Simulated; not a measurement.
Mg2H6Os in space group Fm-3m (No. 225; Mg on 8c, H on 24e, Os on 4a), PBEsol in a plane-wave PAW code, all energies at zero smearing, with the estimated change up to a 700 eV cutoff added, with one set of potentials and settings (totals compare only within such a set). Cell of 9 atoms (2 Mg, 6 H, 1 Os): -15172.365 eV.

```json
[
 {"element": "Mg", "reference phase": "P6_3/mmc, 2 atoms in the cell", "E (eV/atom)": "-1912.0511"},
 {"element": "H", "reference phase": "Cmce, 4 atoms in the cell", "E (eV/atom)": "-15.6194"},
 {"element": "Os", "reference phase": "P6_3/mmc, 2 atoms in the cell", "E (eV/atom)": "-11251.0612"}
]
```

Formation energy per atom, worked out: (-15172.365 − 2×(-1912.0511) − 6×(-15.6194) − 1×(-11251.0612))/9 = -0.387 eV/atom (-37 kJ per mol of atoms), at 0 K, without zero-point energy or fitted corrections.

The workflow started from a Materials Project entry (that database holds measured and hypothetical structures alike); the Crystallography Open Database copy checked does not list it. Whether it is the stable phase at ambient conditions was not checked. The cell was relaxed with PBEsol under the symmetry of its start; whether a distortion lowers the energy is not shown. The run is not spin-polarised. The references are the lowest solids computed at this level, not always the standard phases (solids in place of the gases). Scalar-relativistic: spin–orbit coupling is off unless named, which matters more the heavier the elements.

Potentials: the later of the program's two PAW sets.
